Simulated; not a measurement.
An input:

Input:
```yaml
crystal:
  lattice:
    - [2.7540906801, 0.0, 0.0]
    - [-1.37704534, 2.3851124933, 0.0]
    - [0.0, 0.0, 4.3468750181]
  atoms:
    - { symbol: Os, position: [0.3333333333, 0.6666666667, 0.75] }
    - { symbol: Os, position: [0.6666666667, 0.3333333333, 0.25] }
kpoints:
  mp_grid: { grid: [17, 17, 10] }
  band_path:
    path:
      - [[0.0, 0.0, 0.0], [0.5, 0.0, 0.0], [0.3333333333, 0.3333333333, 0.0], [0.0, 0.0, 0.0], [0.0, 0.0, 0.5], [0.5, 0.0, 0.5], [0.3333333333, 0.3333333333, 0.5], [0.0, 0.0, 0.5]]  # Γ-M-K-Γ-A-L-H-A
      - [[0.5, 0.0, 0.5], [0.5, 0.0, 0.0]]  # L-M
      - [[0.3333333333, 0.3333333333, 0.5], [0.3333333333, 0.3333333333, 0.0]]  # H-K
    npoints: 12
basis: { xc_grid: 2 }
hamiltonian:
  xc: pbe
  pseudopotentials: { paw: { folder: ./paw }, kind: paw }
scf:
  n_extra_bands: 8
  convergence: { dr2_threshold: 0.0000000001 }
  occupations: { method: gaussian, width: 0.1 }
checkpoint: { write: metal.run }
output:
  forces: true
  stress: true
  eigenvalues: true
  cutoff_correction: 700 eV
  dos:
    e_range: [-15.0, 12.0]
    de: 0.05
    nscf_kmesh: { grid: [26, 26, 14] }
    projected: { site_lists: { cell: [Os] } }
```

**Question.** How many symmetry operations and irreducible k-points will the run report?

**Answer.** 24 operations, 198 of 2890 k-points.

**Question.** With a cutoff of 420 eV, how many plane waves at Γ?

**Answer.** 573.

It took around 22 core-seconds (rough) on shared server cores.

Space group P6_3/mmc (hcp (Mg type)). The cell was relaxed with PBE under the symmetry of its start. No spin polarisation was allowed. Scalar-relativistic: spin–orbit coupling is off unless named, which matters more the heavier the elements.

Potentials: the earlier of the program's two PAW sets.

The program is a plane-wave DFT code.
